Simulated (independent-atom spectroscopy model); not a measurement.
**X-ray fluorescence of Ba₄La₂SbRuO₁₂**

Material: Ba₄La₂SbRuO₁₂, density 6.301 g/cm³ (from a DFT-relaxed cell). Calculated with the Sherman equation for a thick sample under monochromatic light: primary fluorescence only, ideal detector. Only a fixed set of main lines is modelled (Kα, Kβ; from Sc Lℓ, Lη, Lα, Lβ1-4,6,15, Lγ1-3; from Gd Mα and Mβ, which are rough), and Siegbahn partners within 80 eV are merged at their weighted mean. Lines under 1 keV or 0.3 % are left out.

Conditions: 8.048 keV photons, incidence 30°, take-off 60° from the surface.

```
energy (keV)  assignment  relative intensity  depth (μm)
       2.558    Ru Lα1,2                 3.1        0.90
       2.683      Ru Lβ1                 1.3        0.98
       2.755    Ru Lβ3,4                0.43         1.0
       3.188       Sb Lℓ                0.40         1.2
       3.604    Sb Lα1,2                12.5         1.4
       3.844      Sb Lβ1                 7.2         1.5
       3.915    Sb Lβ3,4                 2.8         1.5
       3.954       Ba Lℓ                 3.7         1.5
       4.101   Sb Lβ2,15                 1.9         1.6
       4.121       La Lℓ                 2.2         1.6
       4.331       Ba Lη                 1.5         1.6
       4.349      Sb Lγ1                 1.0         1.6
       4.465    Ba Lα1,2               100.0         1.6
       4.529       La Lη                0.88         1.6
       4.600    Sb Lγ2,3                0.63         1.7
       4.649    La Lα1,2                59.8         1.7
       4.827      Ba Lβ1                58.6         1.7
       4.897    Ba Lβ3,4                19.5         1.8
       4.994      Ba Lβ6                0.96         1.8
       5.042      La Lβ1                35.0         1.8
       5.062      La Lβ4                 4.3         1.8
       5.143      La Lβ3                 6.7         1.8
       5.157   Ba Lβ2,15                18.1         1.8
       5.212      La Lβ6                0.59         1.9
       5.384   La Lβ2,15                 9.1         1.6
       5.531      Ba Lγ1                 8.1         1.5
       5.792      La Lγ1                 4.6         1.4
       5.804    Ba Lγ2,3                 3.7         1.4
       6.069    La Lγ2,3                 2.0         1.4
```

The depth is the 1/e sampling depth of each line in this geometry.

No peak is listed for O: its lines are not excited, lie outside the range or fall under the cut.
